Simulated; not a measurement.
According to r²SCAN (plane waves, PAW), Co in the dhcp (α-La type) structure (P6_3/mmc) relaxes to a = 2.472 Å, c = 8.073 Å. Co on 2a has 12 nearest neighbours from 2.47 Å (cuboctahedral); Co on 2c has 12 nearest neighbours from 2.47 Å (anticuboctahedral).

Electronic character: metallic (no gap). The magnetic state found is ferromagnetic. The net moment is 1.78 μB per atom.

An equation-of-state fit gives a bulk modulus of 217 GPa.

The first step of the workflow began from a Materials Project structure, measured or hypothetical. Its sites differ from those of the usual phase in this space group: another stacking or structure type. The cell was relaxed with r²SCAN under the symmetry of its start; whether a distortion lowers the energy is not shown. The final state is ferromagnetic, chosen from 5 collinear starts compared on coarse meshes (ties went to the first, and starts can fall back to one state), not a proven ground state. Other orbital occupations within this spin state were not tried. For itinerant 3d metals, meta-GGAs of the SCAN family and hybrids are commonly reported to give too large moments. Axis ratios of metals converge slowly with the k-mesh, so a and c are less sure than the volume.

Potentials: the earlier of the program's two PAW sets. The files were generated under PBE; for other functionals the program regenerates the frozen cores, and for LDA and PBEsol the local potential too.
